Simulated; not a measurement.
Monolayer Mo$_{2}$NO$_{2}$ (M2XT2 MXene (fcc sites)-type, P-3m1 in the vacuum cell, 5 atoms) under equal strain ε along x and y, atoms relaxed, r²SCAN+D4 (plane waves, PAW). Strained cells keep size and symmetry, so buckling is not allowed; words on stability below refer to the unstrained layer.

| ε (%) | tension xx (N/m) |
|---|---|
| -4 | -18.05 |
| -2 | -8.46 |
| 0 | 0.00 |
| 2 | ? |
| 4 | 11.14 |

Question: Fit the shown tensions and predict the withheld one.

Answer: A parabola gives σ = -0.13 + 366.0ε + (-2091)ε² N/m, whose slope only roughly estimates C11 + C12, since the magnetic state changes along the series. At ε = 0.02 that is 6.35 N/m. The run itself gave 5.50 N/m. The moment on each Mo is about 0.09 μB at -2 %, 0.13 at 0, 0.42 at 2 % and 0.46 at 4 %, and none is left at -4 %, so a smooth fit across the jump between 0 and 2 % needn't hold.

The layer was typed in or built on a layer type; whether it exists free-standing was not checked. Symmetry was held in the r²SCAN+D4 relaxation; whether a distortion lowers the energy is not shown. The unstrained layer is weakly ferromagnetic, the only order run, not a proven ground state. Other orbital occupations within this spin state were not tried. No Hubbard U is applied.

Potentials: the later of the program's two PAW sets.
